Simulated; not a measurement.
## LuScCo2Si2: frames of a relaxation, 4 Lu, 4 Sc on the 8 sites of Lu, cell and atoms relaxed

All numbers are calculated (PBE, no spin polarisation, no spin-orbit coupling; PAW set soft_2, 420 eV, k-mesh 4×4×4), not measured.

Positions in Å and forces in eV/Å; free energies count from the last frame, each frame in a plane-wave basis chosen at its own cell.

```
24
Lattice="6.543 4.029 0.000 -6.543 4.029 0.000 0.000 -4.029 6.935" Properties=species:S:1:pos:R:3:forces:R:3 pbc="T T T" step=1 dE=0.275eV
Co    1.003    1.033    0.443   -0.001   -0.289    0.282
Co    1.003    5.043    0.464   -0.035   -0.114    0.179
Co    4.294    1.050    3.009   -0.219   -0.225   -0.391
Co   -2.302    1.000    3.028    0.120   -0.087   -0.050
Co   -0.986   -0.994    6.491   -0.216   -0.136    0.270
Co   -0.999    2.997    6.485    0.016    0.354    0.136
Co    2.314    3.012    3.907   -0.486    0.182   -0.229
Co   -4.264    3.028    3.922   -0.251   -0.344   -0.102
Lu   -0.061    5.040    4.821    0.261   -0.149   -0.335
Lu   -0.015    1.006    4.818   -0.585    0.021   -0.470
Lu    3.210    0.992    5.560    0.120   -0.038    0.572
Sc   -3.319    0.972    5.590    0.038    0.341   -0.191
Sc    0.046    3.032    2.147    0.120   -0.072   -0.455
Sc    0.069   -0.977    2.120   -0.167   -0.258   -0.164
Sc    3.334    3.061    1.305   -0.217   -0.370    0.295
Lu   -3.210    3.038    1.347   -0.011   -0.129   -0.150
Si    1.941    1.001    2.736    0.085    0.487   -0.284
Si    1.934    5.012    2.740   -0.045    0.110   -0.144
Si   -1.318    5.071    0.712   -0.071   -0.143    0.341
Si   -1.325    0.987    0.729    0.184    0.169    0.215
Si   -1.973   -1.041    4.163    0.551    0.825    0.183
Si   -1.946    3.048    4.156    0.014   -0.649    0.206
Si    1.340    3.001    6.230   -0.022    0.492   -0.041
Si    1.282   -1.025    6.192    0.817    0.023    0.328
```

```
24
Lattice="6.554 4.033 0.000 -6.553 4.031 0.001 -0.001 -4.032 6.926" Properties=species:S:1:pos:R:3:forces:R:3 pbc="T T T" step=6 dE=0.000eV
Co    0.995    1.005    0.465   -0.001   -0.003    0.000
Co    0.984    5.044    0.460    0.000    0.001    0.002
Co    4.259    1.029    2.997   -0.001    0.000    0.002
Co   -2.309    0.992    3.015    0.005    0.003   -0.001
Co   -0.989   -1.010    6.515   -0.002    0.001    0.000
Co   -1.006    3.031    6.510    0.002    0.001   -0.002
Co    2.269    3.041    3.876   -0.001   -0.003    0.001
Co   -4.298    3.007    3.891    0.001    0.001    0.000
Lu   -0.029    5.051    4.760    0.002    0.002    0.000
Lu   -0.041    1.000    4.776    0.001    0.002   -0.001
Lu    3.250    0.990    5.616    0.001   -0.001   -0.002
Sc   -3.325    1.030    5.569   -0.002    0.003    0.004
Sc    0.074    3.034    2.082    0.001   -0.002   -0.004
Sc    0.065   -1.015    2.095    0.001   -0.001    0.001
Sc    3.353    3.009    1.369    0.001   -0.004   -0.003
Lu   -3.223    3.043    1.320   -0.001    0.001    0.003
Si    1.939    1.024    2.704   -0.002   -0.001    0.001
Si    1.942    5.028    2.680   -0.002   -0.001    0.001
Si   -1.327    5.059    0.747    0.001    0.000    0.000
Si   -1.306    0.994    0.792   -0.001    0.000   -0.001
Si   -1.959   -0.996    4.185    0.000    0.000   -0.002
Si   -1.953    3.014    4.161    0.000    0.000    0.000
Si    1.331    3.041    6.191    0.002    0.001   -0.001
Si    1.356   -1.024    6.237   -0.003   -0.001    0.001
```

Caveats: a metal with Cr, Mn, Fe, Co or Ni was run without spin, and may be magnetic.

Cost: the PBE cell relaxation behind this (24 atoms in its input) took 7.9 min on 8 threads of Arm Neoverse V2, with a peak memory of 3.9 GiB. The command was `dft run input.yaml --threads 8 --pin off --max-ram 14336MiB --backend cpu --events-out ev --progress --plain --runs-dir out`. The host was shared with other jobs. The program was a development build.
